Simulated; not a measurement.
Li (fcc (Cu type), Fm-3m) at seven volumes, DFT-LDA with PAW potentials, scaled uniformly. One row is withheld.

```
V (Å³/atom)  P (GPa)
-----------  -------
17.262             ?
17.831          1.02
18.400          0.48
18.969          0.00
19.538         -0.42
20.107         -0.79
20.676         -1.11
```

Question: Fit the shown pressures and predict the withheld one.

Answer: P = (3/2)B₀(x^(7/2) − x^(5/2))[1 + (3/4)(B′ − 4)(x − 1)] with x = (V₀/V)^(2/3). Least squares on the six rows gives V₀ = 18.969 Å³/atom, B₀ = 14.9 GPa, B′ = 3.32. At V = 17.262, x = 1.0649 and P = 1.64 GPa. The run itself gave 1.65 GPa.

The workflow started from a Materials Project entry (that database holds measured and hypothetical structures alike); the Crystallography Open Database files this formula in space group No. 225, but the cells were not matched. It is not the phase usual at ambient conditions (space group No. 229). Symmetry was held in the LDA relaxation; whether a distortion lowers the energy is not shown.

Potentials: the earlier of the program's two PAW sets. The files were generated under PBE; for other functionals the program regenerates the frozen cores, and for LDA and PBEsol the local potential too.
